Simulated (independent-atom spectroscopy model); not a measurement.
Simulated for a thin foil from relativistic binary-encounter-Bethe cross sections with tabulated yields, Coster-Kronig feeding and branching; no absorption or detector response. Only a fixed set of main lines is modelled (Kα, Kβ; from Sc Lℓ, Lη, Lα, Lβ1-4,6,15, Lγ1-3; from Gd Mα and Mβ, which are rough), and Siegbahn partners within 80 eV are merged at their weighted mean. Lines under 0.5 % are left out. Conditions: 80 keV beam, spectrum up to 40 keV.

Problem. Every element of the compound shows at least one peak. Which elements are present, and in what ratio?

```tsv
energy (keV)	relative intensity
0.811	3.1
0.831	0.73
0.930	50.2
0.949	12.9
0.957	2.5
0.984	1.0
1.022	2.5
1.098	47.9
1.125	21.8
1.193	2.7
1.204	4.5
1.245	1.7
1.379	100.0
1.419	42.7
1.490	5.8
8.041	39.1
8.905	5.2
9.243	35.3
10.263	5.0
11.208	58.3
12.494	8.7
```

In this model the signal per atom, relative to the largest, is 1.00 for the peak at 0.930, 0.956 for the peak at 1.098, 0.997 for the peak at 1.379.

Solution. GaCuSe₂. Assignments: 0.811 Cu Lℓ, 0.831 Cu Lη, 0.930 Cu Lα1,2, 0.949 Cu Lβ1, 0.957 Ga Lℓ, 0.984 Ga Lη, 1.022 Cu Lβ3,4, 1.098 Ga Lα1,2, 1.125 Ga Lβ1, 1.193 Ga Lβ3,4, 1.204 Se Lℓ, 1.245 Se Lη, 1.379 Se Lα1,2, 1.419 Se Lβ1, 1.490 Se Lβ3,4, 8.041 Cu Kα1,2, 8.905 Cu Kβ1,3, 9.243 Ga Kα1,2, 10.263 Ga Kβ1,3, 11.208 Se Kα1,2, 12.494 Se Kβ1,3. Intensity over signal per atom gives Cu 50.2/1.00 ≈ 50, Ga 47.9/0.956 ≈ 50, Se 100.0/0.997 ≈ 100, in the ratio 1 : 1 : 2.
